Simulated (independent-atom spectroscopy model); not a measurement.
BaGd₂PtO₅: ion backscattering

Material: BaGd₂PtO₅, density 9.05 g/cm³ (from a DFT-relaxed cell). Calculated for a thin film: kinematic factor at the mean atomic weight, Rutherford cross section in the laboratory frame with L'Ecuyer screening, area = atoms × cross section. Energy loss, isotope splitting and nuclear resonances are left out, resolution is ideal, and atoms about as light as the ion give no peak.

Input settings:

```yaml
task: "rbs"
elements: ["Ba", "Gd", "Pt", "O"]
counts: [1, 2, 1, 5]
density: 9.05   # g/cm^3
ion: "He"
ion_energy: 2.0   # MeV
scattering_angle: 160   # deg
```

Conditions: 2 MeV ⁴He ions, scattering angle 160°.

| energy (keV) | assignment | relative intensity | kinematic factor | cross section (b/sr) |
| --- | --- | --- | --- | --- |
| 742 | O | 3.5 | 0.3708 | 0.0780 |
| 1786 | Ba | 38.3 | 0.8931 | 4.27 |
| 1812 | Gd | 100.0 | 0.9060 | 5.56 |
| 1847 | Pt | 74.0 | 0.9235 | 8.24 |

Q: How do the shares of the listed intensity compare with the atomic fractions?

A: Gd: 46.3 % of the intensity, 22.2 % of the atoms; Pt: 34.3 % of the intensity, 11.1 % of the atoms; Ba: 17.8 % of the intensity, 11.1 % of the atoms; O: 1.6 % of the intensity, 55.6 % of the atoms. The Rutherford cross section grows roughly as Z².
